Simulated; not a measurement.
ZrSiO4 (zircon type, space group I4_1/amd)

```
CELL_PARAMETERS angstrom
     -3.33873     3.33873     3.01174
      3.33873    -3.33873     3.01174
      3.33873     3.33873    -3.01174
ATOMIC_POSITIONS crystal
  O  0.13590 0.31966 0.81624
  O  0.61410 0.93034 0.68376
  O  0.24658 0.93034 0.31624
  O  0.50342 0.31966 0.18376
  O  0.68034 0.86410 0.18376
  O  0.06966 0.75342 0.68376
  O  0.06966 0.38590 0.31624
  O  0.68034 0.49658 0.81624
  Si 0.50000 0.50000 0.00000
  Si 0.25000 0.75000 0.50000
  Zr 0.75000 0.25000 0.50000
  Zr 0.00000 0.00000 0.00000
```

The atoms are displaced by Q × the pattern below (from a DFPT mode at Γ, largest move 1; Q in Å), at fixed cell.

```tsv
atom	x	y	z
O1	-1.000	0.000	0.000
O2	1.000	0.000	0.000
O3	-1.000	0.000	0.000
O4	1.000	0.000	0.000
O5	0.000	1.000	0.000
O6	0.000	1.000	0.000
O7	0.000	-1.000	0.000
O8	0.000	-1.000	0.000
```

Atoms not listed stay in place.

These are PBE (plane waves to 420 eV, PAW, scalar-relativistic) values and carry that method's errors. k mesh 6×6×6 (Γ-centred), Fermi-Dirac smearing 0.05 eV. Energies are smeared free energies. ZrSiO4 is run without spin polarisation. ZrSiO4 was relaxed with its symmetry unable to fall. The zero of ΔE is the undisplaced structure.

The scan covers Q from -0.100 to 0.100 Å in 13 points.

**Question.** Is this a single well or a double well?

**Answer.** A single well with its minimum at or next to zero displacement.

**Question.** Is the energy the same for equal positive and negative displacements?

**Answer.** Even: the same for both signs.

**Question.** Which space group does the distorted structure have?

**Answer.** Fddd (No. 70), lowered from I4_1/amd.

**Question.** What is the energy change at Q = 0.100 Å?

**Answer.** 153.2 meV/cell.

**Question.** What harmonic wavenumber does the curvature at Q = 0 give?

**Answer.** 254 cm⁻¹.

(A displaced cell: forces are minus the slopes of the energy, force constants its curvatures, and phonons follow from these.)
